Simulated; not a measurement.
FeBiO3:
```
CELL_PARAMETERS angstrom
      3.79375     0.00000     0.00000
      0.00000     3.79375     0.00000
      0.00000     0.00000     3.79375
ATOMIC_POSITIONS crystal
  Bi 0.50000 0.50000 0.50000
  Fe 0.00000 0.00000 0.00000
  O  0.00000 0.00000 0.50000
  O  0.00000 0.50000 0.00000
  O  0.50000 0.00000 0.00000
```
Starting moments (μB, in the order of the atoms Bi Fe O O O): 0.0 2.3 0.1 0.1 0.1.

Relaxed with PBEsol.

Problem. Which orbitals make up the states near the Fermi level in PBEsol in a plane-wave PAW code?

Solution. Within 0.5 eV of the Fermi level: Fe 3d 72 %, O 2p 16 %, Bi 6p 9 %. Projections are on Löwdin-orthogonalised atomic valence shells; empty p or d shells of many metals are not among them.

Problem. Tabulate the density of states.

Solution. States/eV per cell of 5 atoms, in 0.25 eV bins, energy from the Fermi level.

```tsv
E (eV)	total	O 2p	Fe 3d	Bi 6p
-7.85	1.66	1.11	0.23	0.17
-7.60	2.66	1.71	0.53	0.22
-7.35	3.10	1.94	0.68	0.30
-7.10	4.76	3.11	0.95	0.48
-6.85	4.96	3.40	0.76	0.57
-6.60	4.58	3.19	0.68	0.47
-6.35	3.37	2.28	0.67	0.27
-6.10	2.99	2.02	0.64	0.20
-5.85	2.74	1.91	0.55	0.13
-5.60	3.44	2.38	0.69	0.17
-5.35	2.61	1.77	0.54	0.14
-5.10	2.45	1.62	0.54	0.14
-4.85	2.23	1.48	0.50	0.11
-4.60	2.28	1.53	0.49	0.11
-4.35	2.34	1.60	0.47	0.13
-4.10	2.77	1.97	0.49	0.15
-3.85	3.63	2.73	0.52	0.18
-3.60	4.95	4.03	0.52	0.17
-3.35	4.74	4.13	0.30	0.12
-3.10	3.41	3.00	0.20	0.06
-2.85	2.74	2.37	0.25	0.03
-2.60	2.71	2.13	0.51	0.03
-2.35	2.21	1.22	0.91	0.06
-2.10	1.99	0.51	1.34	0.11
-1.85	3.62	0.93	2.43	0.21
-1.60	2.71	0.87	1.68	0.10
-1.35	1.58	0.54	0.95	0.03
-1.10	0.90	0.20	0.63	0.01
-0.85	1.31	0.19	1.03	0.01
-0.60	1.40	0.21	1.09	0.04
-0.35	1.96	0.28	1.41	0.19
-0.10	2.13	0.35	1.52	0.19
0.15	4.01	0.62	2.91	0.39
0.40	3.99	0.69	2.80	0.40
0.65	2.14	0.43	1.13	0.44
0.90	2.43	0.46	0.92	0.83
1.15	2.40	0.51	0.89	0.80
1.40	2.39	0.55	0.81	0.86
1.65	1.83	0.49	0.60	0.63
1.90	2.07	0.59	0.60	0.78
2.15	2.68	0.76	0.63	1.16
2.40	3.13	0.90	0.61	1.46
2.65	3.03	0.84	0.38	1.68
2.90	3.51	0.94	0.36	2.07
3.15	3.82	1.03	0.37	2.29
3.40	2.97	0.86	0.34	1.69
3.65	1.76	0.56	0.31	0.85
3.90	1.12	0.38	0.30	0.42
4.15	0.31	0.10	0.08	0.13
4.40	0.02	0.00	0.00	0.01
4.65	0.00	0.00	0.00	0.00
```

Space group Pm-3m (cubic perovskite). The start of the workflow was typed in or built on a structure type; neither database checked (COD, Materials Project) lists it. It is not the phase usual at ambient conditions (space group No. 161). The cell was relaxed with PBEsol under the symmetry of its start; whether a distortion lowers the energy is not shown. Spin order of the final state: ferromagnetic, chosen from 4 collinear starts compared on coarse meshes (ties went to the first, and starts can fall back to one state), not a proven ground state. No Hubbard U is applied. The compound may be a true metal, but semilocal functionals without U, or a wrong spin order, can also close a gap. Scalar-relativistic: spin–orbit coupling is off unless named, which matters more the heavier the elements.

Potentials: the earlier of the program's two PAW sets. The files were generated under PBE; for other functionals the program regenerates the frozen cores, and for LDA and PBEsol the local potential too.
